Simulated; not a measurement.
Input:

Input:
```yaml
crystal:
  lattice:
    - [4.6149818388, 0.0, 0.0]
    - [0.0, 4.6149818388, 0.0]
    - [0.0, 0.0, 4.6149818388]
  atoms:
    - { symbol: V, position: [0.0, 0.5, 0.75] }
    - { symbol: V, position: [0.0, 0.5, 0.25] }
    - { symbol: V, position: [0.75, 0.0, 0.5] }
    - { symbol: V, position: [0.25, 0.0, 0.5] }
    - { symbol: V, position: [0.5, 0.75, 0.0] }
    - { symbol: V, position: [0.5, 0.25, 0.0] }
    - { symbol: Fe, position: [0.5, 0.5, 0.5] }
    - { symbol: Fe, position: [0.0, 0.0, 0.0] }
kpoints:
  mp_grid: { grid: [9, 9, 9] }
  band_path:
    path:
      - [[0.0, 0.0, 0.0], [0.0, 0.5, 0.0], [0.5, 0.5, 0.0], [0.0, 0.0, 0.0], [0.5, 0.5, 0.5], [0.0, 0.5, 0.0]]  # Γ-X-M-Γ-R-X
      - [[0.5, 0.5, 0.5], [0.5, 0.5, 0.0]]  # R-M
    npoints: 18
hamiltonian:
  xc: r2scan
  pseudopotentials: { kind: paw }
scf:
  n_extra_bands: 16
  convergence: { dr2_threshold: 0.0000000001 }
  occupations: { method: gaussian, width: 0.1 }
checkpoint: { write: metal.run }
output:
  forces: true
  stress: true
  eigenvalues: true
  cutoff_correction: 700 eV
  dos:
    e_range: [-15.0, 12.0]
    de: 0.05
    nscf_kmesh: { grid: [14, 14, 14] }
    projected: { site_lists: { cell: [Fe, V] } }
```

Output (shortened):

```
Pseudopotential: V, paw, valence charge 13
Pseudopotential: Fe, paw, valence charge 16
Functional definition: r2SCAN
Crystal: 8 atoms, lattice volume = 98.290 Å³
Basis set: ecut = 500 eV, 2517 PW (Γ), exchange–correlation on 144×144×144 points (64 copies of the dense FFT grid, shifted against one another)
Bands: 71, of which v1, the nominal top of the filled ones, is band 55 counted from 1 (54 counted from 0)
Symmetry: 48 space group operations
Space group: Pm-3n (ITA 223), of the structure as read, at distance tolerance 4.6e-5 Å
k-points: 35 of 729
SCF iter   1: F=—  HF=-26474.506532 eV  |F-HF|=—  |Δ(HF+E_count)|=         —  Δρ=2.92e-2  dr2=9.78e-1  dr2_τ=2.66e-1  ethr=1.77e-3  ⟨swp⟩=4.0  Hψ=7761  notcnv=0
preconditioner: auto → Kerker (q_TF=auto, 2.780 Å⁻¹)
SCF iter   2: F=—  HF=-26474.954192 eV  |F-HF|=—  |Δ(HF+E_count)|=   4.48e-1  Δρ=7.62e-2  dr2=6.03e0  dr2_τ=1.09e-1  ethr=8.89e-4  ⟨swp⟩=2.9  Hψ=3988  notcnv=0  defer=307  recentre
SCF iter   3: F=—  HF=-26474.735953 eV  |F-HF|=—  |Δ(HF+E_count)|=   2.18e-1  Δρ=2.35e-2  dr2=6.49e-1  dr2_τ=8.06e-3  ethr=8.89e-4  ⟨swp⟩=2.8  Hψ=3253  notcnv=0  defer=307
SCF iter   4: F=—  HF=-26474.690878 eV  |F-HF|=—  |Δ(HF+E_count)|=   4.51e-2  Δρ=4.05e-3  dr2=1.06e-2  dr2_τ=7.13e-4  ethr=5.90e-4  ⟨swp⟩=2.0  Hψ=3021  notcnv=0  defer=316
SCF iter   5: F=—  HF=-26474.693387 eV  |F-HF|=—  |Δ(HF+E_count)|=   2.51e-3  Δρ=2.29e-3  dr2=4.29e-3  dr2_τ=4.31e-4  ethr=9.61e-6  ⟨swp⟩=2.4  Hψ=4117  notcnv=0  defer=316
SCF iter   6: F=—  HF=-26474.693804 eV  |F-HF|=—  |Δ(HF+E_count)|=   4.17e-4  Δρ=8.59e-4  dr2=6.02e-4  dr2_τ=1.93e-5  ethr=3.90e-6  ⟨swp⟩=2.6  Hψ=2990  notcnv=0  defer=316
SCF iter   7: F=—  HF=-26474.693872 eV  |F-HF|=—  |Δ(HF+E_count)|=   6.76e-5  Δρ=3.46e-4  dr2=1.07e-4  dr2_τ=2.29e-6  ethr=5.48e-7  ⟨swp⟩=2.0  Hψ=2959  notcnv=0  defer=316
SCF iter   8: F=—  HF=-26474.693904 eV  |F-HF|=—  |Δ(HF+E_count)|=   3.27e-5  Δρ=9.75e-5  dr2=8.54e-6  dr2_τ=2.70e-7  ethr=9.72e-8  ⟨swp⟩=1.2  Hψ=2187  notcnv=0  defer=316
SCF iter  14: F=-26474.693897 eV  HF=-26474.693897 eV  |F-HF|=8.00e-11  |Δ(HF+E_count)|=  1.53e-10  Δρ=2.91e-7  dr2=9.09e-11  dr2_τ=2.27e-12  ethr=1.00e-12  ⟨swp⟩=7.1  Hψ=9539  notcnv=0
SCF 1 converged in 14 iterations: F = -26474.693897 eV  dr2 = 9.09e-11
NSCF: frozen V_eff on 110 k-points
NSCF: frozen V_eff on 120 k-points
SCF converged after 14 iterations
Free energy (F): -26474.693897 eV
Harris-Foulkes:  -26474.693897 eV  (|F-HF|=8.00e-11)
Internal energy: -26474.658092 eV  (E = F + TS)
E sigma→0 (E₀):  -26474.675995 eV
Entropy (-TS):   -0.035805 eV (-4.476 meV/atom)
Estimated correction to a cutoff of 700 eV: -0.012295 eV
Fermi energy:    17.964820 eV
--- Per-component energies (eV) ---
  E_band       = -1341.510809
  E_kinetic    = 2734.886650
  E_local      = -9440.539032  (includes V_loc(G=0)·N_el)
  E_nonlocal   = 151.538759
  E_hartree    = 4211.550350
  E_xc         = -993.260923
  E_vxc        = -1453.356944  (∫ρ·V_xc dr)
  E_paw        = -9475.408455  (= ΣΔE_a)
  E_vpaw       = -1856.422128  (= ΣTr[D̂ρ^β])
  E_aug_tail   = 0.001574  (compensation charges beyond the density's cutoff)
  E_vtau       = 99.279143  (kinetic-family band-sum trace: ∫τ·v_τ [+ j·A + Jᵃ·Aᵃ] dr)
  E_ewald      = -13661.253381
  E_core_change = -2.173635  (= ΣΔE_core)
  E_smearing   = -0.035805  (= −TS)
  E_closure    = 0.000000  (closes the sum)
  Σ components = -26474.693897   (vs F -26474.693897, Δ=0.00e0)
  [band-id]    e_kinetic+e_local+e_nonlocal+2·e_hartree+e_vxc+e_vpaw+e_augmentation_tail+e_vtau = -1341.511277   (vs E_band -1341.510809, Δ=-4.68e-4)
--- Forces (eV/Å), atoms counted from 1 ---
  atom   1  V      0.00000000     0.00000000     0.00000000
  atom   2  V      0.00000000     0.00000000     0.00000000
  atom   3  V      0.00000000     0.00000000     0.00000000
  atom   4  V      0.00000000     0.00000000     0.00000000
  atom   5  V      0.00000000     0.00000000     0.00000000
  atom   6  V      0.00000000     0.00000000     0.00000000
  atom   7  Fe     0.00000000     0.00000000     0.00000000
  atom   8  Fe     0.00000000     0.00000000     0.00000000
  max |Σ_I F_I| component: 6.94e-18 eV/Å
--- Stress (GPa, compression-positive) ---
        0.001380       0.000000       0.000000
        0.000000       0.001380       0.000000
        0.000000       0.000000       0.001380
  P = ⅓ Tr σ = 0.0014 GPa (0.014 kbar)
--- Band table (eV; the first three rows and the last of 35) ---
  k-point 0: bands = ["-72.0624", "-72.0622", "-48.5976", "-48.4990", "-48.4990", "-48.2377", "-48.2377", "-48.2377", "-36.7578", "-36.7578", "-36.7578", "-36.7566", "-36.7566", "-36.7566", "-21.9829", "-21.9829", "-21.8243", "-21.4012", "-21.4012", …
  k-point 1: bands = ["-72.0624", "-72.0622", "-48.5929", "-48.5013", "-48.4931", "-48.2466", "-48.2377", "-48.2377", "-36.7578", "-36.7578", "-36.7575", "-36.7567", "-36.7567", "-36.7564", "-21.9810", "-21.9570", "-21.8092", "-21.3999", "-21.3999", …
  k-point 2: bands = ["-72.0624", "-72.0622", "-48.5805", "-48.5080", "-48.4749", "-48.2718", "-48.2377", "-48.2377", "-36.7577", "-36.7577", "-36.7569", "-36.7568", "-36.7568", "-36.7560", "-21.9754", "-21.9265", "-21.7188", "-21.3970", "-21.3970", …
  k-point 34: bands = ["-72.0623", "-72.0623", "-48.4194", "-48.4097", "-48.4097", "-48.3632", "-48.3632", "-48.3565", "-36.7562", "-36.7561", "-36.7561", "-36.7559", "-36.7559", "-36.7558", "-21.3480", "-21.3340", "-21.3340", "-21.3310", "-21.3112", …
```

Cost: around 2.3 core-minutes (rough) on shared cores.

The first step of the workflow began from a Materials Project structure, measured or hypothetical; the Crystallography Open Database copy checked does not list it. Whether it is the stable phase at ambient conditions was not checked. The cell was relaxed with r²SCAN under the symmetry of its start; whether a distortion lowers the energy is not shown. No spin polarisation was allowed.

Potentials: the later of the program's two PAW sets.

The program is a plane-wave DFT code.
